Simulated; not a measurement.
A geometry of NbRu away from equilibrium: step 2 of the relaxation of a relaxed NbRu cell displaced along its unstable phonon at q = Γ (139i cm⁻¹), largest move 0.15 Å. The numbers are results of PBE (plane waves to 420 eV, PAW, scalar-relativistic), not measurements. Γ-centred k-mesh 12×11×8 on the run's cell (coarser than for final values), Fermi–Dirac smearing 0.05 eV. The plane waves were selected for a different cell earlier on the path.

```
CELL_PARAMETERS angstrom
      2.74610     0.00000     0.00000
      0.00000     3.03888     0.00000
      0.00000     0.00000     4.04445
ATOMIC_POSITIONS crystal
  Ru 0.12043 0.50000 0.50000
  Nb 0.87519 0.00000 0.00000
```

What forces act on the atoms (eV/Å)?


```
atom     Fx    Fy    Fz
----  -----  ----  ----
Ru1    1.43  0.00  0.00
Nb2   -1.43  0.00  0.00
```

The path ends in P4/mmm (No. 123). No spin polarisation in the result.

The run could not lose the symmetry of its start.

Of the parent cell (Pmmm (No. 47)): it is a generated cell of NbRu: the first start was made by placing the elements on the sites of a structure type, and the end was not matched to a known phase here, so it may be hypothetical.

The first start was generated by placing the elements on the sites of a structure type. A measured structure of NbRu has the same space group, P4/mmm (No. 123); the sites were not compared with it.
